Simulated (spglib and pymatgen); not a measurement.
**GeP$_{3}$ structure problem**

```cif
data_Ge6P18
_chemical_formula_sum 'Ge6 P18'
_space_group_name_H-M_alt 'R-3m :H'
_space_group_IT_number 166
_space_group_name_Hall '-R 3 2"'
_cell_length_a 7.02373
_cell_length_b 7.02373
_cell_length_c 10.28733
_cell_angle_alpha 90.000
_cell_angle_beta 90.000
_cell_angle_gamma 120.000
loop_
_atom_site_label
_atom_site_type_symbol
_atom_site_symmetry_multiplicity
_atom_site_Wyckoff_symbol
_atom_site_fract_x
_atom_site_fract_y
_atom_site_fract_z
_atom_site_occupancy
Ge1 Ge 6 c 0.00000 0.00000 0.26347 1
P1 P 18 h 0.15964 0.31928 0.05105 1
```

Question: Which lines does a powder of this crystal give with Mo Kα radiation (λ = 0.71073 Å)?

Answer: Simulated powder pattern, Mo Kα, λ = 0.71073 Å (kinematic, ideal powder, no thermal factors, no anomalous dispersion; the 30 strongest lines at most, above 1 %, up to 2θ = 45°):

```json
[
 {"2θ (°)": "10.38", "I/Imax (%)": "19", "hkl": "(0 1 -1 2)"},
 {"2θ (°)": "11.62", "I/Imax (%)": "16", "hkl": "(1 1 -2 0)"},
 {"2θ (°)": "11.90", "I/Imax (%)": "14", "hkl": "(0003)"},
 {"2θ (°)": "14.00", "I/Imax (%)": "3.3", "hkl": "(0 2 -2 1)"},
 {"2θ (°)": "15.60", "I/Imax (%)": "100", "hkl": "(2 0 -2 2)"},
 {"2θ (°)": "17.26", "I/Imax (%)": "9.0", "hkl": "(1 0 -1 4)"},
 {"2θ (°)": "19.50", "I/Imax (%)": "12", "hkl": "(1 2 -3 2)"},
 {"2θ (°)": "20.19", "I/Imax (%)": "4.1", "hkl": "(3 0 -3 0)"},
 {"2θ (°)": "20.85", "I/Imax (%)": "32", "hkl": "(0 2 -2 4)"},
 {"2θ (°)": "23.35", "I/Imax (%)": "35", "hkl": "(2 2 -4 0)"},
 {"2θ (°)": "23.92", "I/Imax (%)": "3.8", "hkl": "(0006)"},
 {"2θ (°)": "23.93", "I/Imax (%)": "4.7", "hkl": "(2 1 -3 4)"},
 {"2θ (°)": "24.07", "I/Imax (%)": "13", "hkl": "(2 0 -2 5)"},
 {"2θ (°)": "25.62", "I/Imax (%)": "4.5", "hkl": "(3 1 -4 2)"},
 {"2θ (°)": "26.28", "I/Imax (%)": "8.7", "hkl": "(2 2 -4 3)"},
 {"2θ (°)": "26.67", "I/Imax (%)": "5.6", "hkl": "(1 1 -2 6)"},
 {"2θ (°)": "28.21", "I/Imax (%)": "18", "hkl": "(0 4 -4 2)"},
 {"2θ (°)": "29.18", "I/Imax (%)": "4.2", "hkl": "(1 3 -4 4)"},
 {"2θ (°)": "31.06", "I/Imax (%)": "2.5", "hkl": "(4 1 -5 0)"},
 {"2θ (°)": "31.16", "I/Imax (%)": "9.2", "hkl": "(0 2 -2 7)"},
 {"2θ (°)": "31.50", "I/Imax (%)": "12", "hkl": "(4 0 -4 4)+(3 0 -3 6)"},
 {"2θ (°)": "33.68", "I/Imax (%)": "11", "hkl": "(2 2 -4 6)+(3 2 -5 4)"},
 {"2θ (°)": "33.79", "I/Imax (%)": "4.6", "hkl": "(0 4 -4 5)"},
 {"2θ (°)": "36.92", "I/Imax (%)": "3.1", "hkl": "(1 2 -3 8)"},
 {"2θ (°)": "36.93", "I/Imax (%)": "14", "hkl": "(4 2 -6 2)"},
 {"2θ (°)": "39.30", "I/Imax (%)": "4.1", "hkl": "(4 0 -4 7)"},
 {"2θ (°)": "39.58", "I/Imax (%)": "11", "hkl": "(2 4 -6 4)+(1 4 -5 6)"},
 {"2θ (°)": "41.04", "I/Imax (%)": "5.4", "hkl": "(6 0 -6 0)"},
 {"2θ (°)": "41.48", "I/Imax (%)": "4.5", "hkl": "(4 2 -6 5)"},
 {"2θ (°)": "43.55", "I/Imax (%)": "6.5", "hkl": "(2 2 -4 9)"}
]
```

Structure: Materials Project mp-7542, relaxed with DFT. Analysis: spglib and pymatgen, 0.01 Å.
